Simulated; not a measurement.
A generated cell, not matched to a known phase here, of NbTe2: Fm-3m (No. 225), cF12; a = 6.8588 Å, b = 6.8588 Å, c = 6.8588 Å, α = 90.00°, β = 90.00°, γ = 90.00°; Nb 4a (0.000, 0.000, 0.000); Te 8c (0.250, 0.250, 0.250). The numbers are results of r2SCAN (plane waves to 500 eV, PAW, scalar-relativistic), not measurements. Element references, the lowest calculated here: Te (P3₁21), Nb (Im-3m).

Predict the formation energy of this Fm-3m form of NbTe2 from the elements from r2SCAN.

0.02 eV/atom.

Formation energy against the elements alone, no anion corrections, zero temperature, no zero-point energy. Values are rounded to 0.01 eV/atom. This is not the ambient phase: NbTe2 is known as a layered crystal with a distorted CdI2-type structure, which is not compared here, so the value is not the height above the full hull. The cell was relaxed within its start's symmetry and can be a saddle point. Spin-orbit coupling is missing from these energies, which matters for elements this heavy. The compounds carry no spin polarisation. The relaxed primitive cell holds an odd number of electrons. A magnetic state may lie lower.
